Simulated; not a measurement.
**How far is this Si₂BiTe₅ from the hull?**

Computed with DFT PBE, scalar-relativistic, plane waves, PAW. All cells share a 420 eV cutoff and Γ-centred k meshes spaced about 0.3 Å⁻¹ or finer (0.25 for metals, 2π included). No spin polarisation.

Energies over the elements count from the elements' standard structures at the same level, with no fitted energy shifts.

Temperature and zero-point effects are left out. No dispersion correction is applied, so the spacing and binding between layers, chains or molecules are poorly described (Si2BiTe5 P3m1, Bi2Te3 R-3m). These runs have no spin–orbit coupling, which can matter for Bi and Te. In Si2BiTe5 P3m1 an odd number of electrons in the primitive cell allows no gap without spin; a larger cell or a magnetic state could open one. The reference form of Te is held partly by dispersion forces, which this level lacks.

The competitors are the elements and 8 reference phases of this chemical system (from databases or known types: Bi2Te, Bi2Te3, Bi4Te3, Bi8Te9, BiTe, BiTe3, SiTe, SiTe2), relaxed at the same level; other known phases may be missing.

The candidate was reached from: a cell proposed by chemical analogy.

Space group P3m1 (No. 156). a = 3.998 Å, b = 3.998 Å, c = 17.200 Å, α = 90.00°, β = 90.00°, γ = 120.00°
```tsv
atom	site	symmetry	x	y	z
Si	1a	3m.	0.0000	0.0000	0.7154
Si	1b	3m.	0.3333	0.6667	0.0965
Bi	1a	3m.	0.0000	0.0000	0.3363
Te	1c	3m.	0.6667	0.3333	0.6237
Te	1b	3m.	0.3333	0.6667	0.8053
Te	1a	3m.	0.0000	0.0000	0.0103
Te	1c	3m.	0.6667	0.3333	0.1959
Te	1b	3m.	0.3333	0.6667	0.4496
```

Q: Is it stable, and against what?

A: Not stable. Its formation energy is 0.026 eV/atom. The lowest competing mixture at this composition is this:

| phase | space group | source | share of atoms | ΔE_f (eV/atom) |
| --- | --- | --- | --- | --- |
| Si | - | element | 0.2500 | -0.0007 |
| Te | - | element | 0.4375 | 0.000 |
| Bi2Te3 | R-3m (No. 166) | COD | 0.3125 | -0.241 |

The lowest database cell of Si (-0.0007) lies slightly below the reference, hence the non-zero entry.

The mixture lies at -0.075 eV/atom, and the candidate lies 101 meV/atom above it. The candidate matches no cell in the subsets of the Crystallography Open Database and the Materials Project at hand. It is metastable at best. Phonons aren't part of this comparison.
